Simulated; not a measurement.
AuBr in space group I4_1/amd (No. 141; Au on 8c, Br on 8e) under volume change, r²SCAN (plane waves, PAW), shape and atoms relaxed at each volume.

```
V (Å³/atom)  E − E(relaxed) (meV/atom)     P (GPa)  gap on the k-mesh (eV)
-----------  -------------------------  ----------  ----------------------
26.817                            13.9        1.89                    1.92
27.701                             5.7        1.14                    2.09
28.585                      (withheld)  (withheld)              (withheld)
29.470                             0.0        0.00                    2.37
30.354                             1.1       -0.39                    2.41
31.238                             4.1       -0.68                    2.46
32.122                      (withheld)  (withheld)              (withheld)
```

Question: Fill in the missing entries.

Answer: 
- 32.122, E − E(relaxed) (meV/atom): 8.6
- 32.122, P (GPa): -0.90
- 32.122, gap on the k-mesh (eV): 2.51
- 28.585, E − E(relaxed) (meV/atom): 1.3
- 28.585, P (GPa): 0.52
- 28.585, gap on the k-mesh (eV): 2.25

Question: What does a third-order Birch–Murnaghan fit give for V₀, B₀ and B′?

Answer: V₀ = 29.49 Å³/atom, B₀ = 14.4 GPa, B′ = 6.9.

Question: How does the gap respond to pressure near equilibrium?

Answer: It falls under pressure, but no single slope fits both sides. Compression to 0.52 GPa lowers it from 2.37 to 2.25 eV, while expansion to -0.39 GPa raises it only to 2.41 eV (for the gap sampled on this mesh).

The workflow started from an entry of the Crystallography Open Database (COD), which files this formula under 2 space groups. Its standing as an ambient phase is unchecked. Symmetry was held in the r²SCAN relaxation; its stability against distortions is not shown here. Scalar-relativistic: spin–orbit coupling is off unless named, which matters more the heavier the elements.

Potentials: the later of the program's two PAW sets.
